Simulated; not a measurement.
Zr:
```
CELL_PARAMETERS angstrom
     -1.78725     1.78725     1.78725
      1.78725    -1.78725     1.78725
      1.78725     1.78725    -1.78725
ATOMIC_POSITIONS crystal
  Zr 0.00000 0.00000 0.00000
```

Relaxed with PBE. Special points in fractions of this cell's reciprocal vectors: Γ (0.000, 0.000, 0.000); H (0.500, -0.500, 0.500); N (0.000, 0.000, 0.500); P (0.250, 0.250, 0.250).

Question: List the band energies nearest the Fermi level at these points for PBE in a plane-wave PAW code.

Answer: In eV from the Fermi level; about four levels below and three above (degenerate sets whole), none deeper than 8.9 eV; points with the same levels are listed once.

```tsv
k	below	above
Γ	-5.39	1.14 1.14 1.14
H	-2.61 -2.61	5.76 5.76 5.76
N	-2.83 -0.69	1.68 3.66 4.34
P	-0.53 -0.53 -0.53	4.47 4.47 7.63
```

Space group Im-3m (bcc (W type)). This is a known high-temperature phase of the composition, computed here at zero pressure and temperature. The cell was relaxed with PBE under the symmetry of its start. At this level the phase is mechanically unstable. No spin polarisation was allowed. Spin–orbit coupling is left out wherever it is not named.

Potentials: the later of the program's two PAW sets.
